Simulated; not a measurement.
Is this BPd4 stable against decomposition?

Level of theory: DFT PBE, scalar-relativistic, plane waves, PAW. All cells share a 420 eV cutoff and Γ-centred k meshes spaced at most about 0.3 Å⁻¹ (about 0.25 or finer for metals, 2π included). No spin polarisation.

Formation energies are uncorrected and refer to the elements' standard structures at the same level.

These are static total energies at zero pressure.

The competitors are the elements and 7 reference phases of this chemical system (from databases or known types: B2Pd5, B3Pd16, BPd2, BPd3, BPd4, BPd5, BPd6), relaxed at the same level; other known phases may be missing.

The candidate was reached from: random cell.

```
CELL_PARAMETERS angstrom
5.41650 0.00000 0.00000
-2.70825 4.69083 0.00000
0.00000 0.00000 2.80854
ATOMIC_POSITIONS crystal
B 0.66667 0.33333 0.00000
Pd 0.49771 0.50229 0.50000
Pd 0.49771 0.99542 0.50000
Pd 0.00458 0.50229 0.50000
Pd 0.00000 0.00000 0.00000
```

The lowest competing mixture at this composition:

```tsv
phase	space group	source	share of atoms	ΔE_f (eV/atom)
BPd5	P2_1/c (No. 14)	Materials Project	0.6000	-0.223
BPd3	Pnma (No. 62)	COD	0.4000	-0.262
```

**Question.** What are the hull's energy here, the candidate's formation energy and its margin?

**Answer.** The hull lies at -0.239 eV/atom, the weighted sum of the last column. The candidate has -0.090 eV/atom, which is 149 meV/atom above it. The candidate matches no cell in the subsets of the Crystallography Open Database and the Materials Project at hand. It is metastable at best. Whether it is a true minimum wasn't tested by phonons.
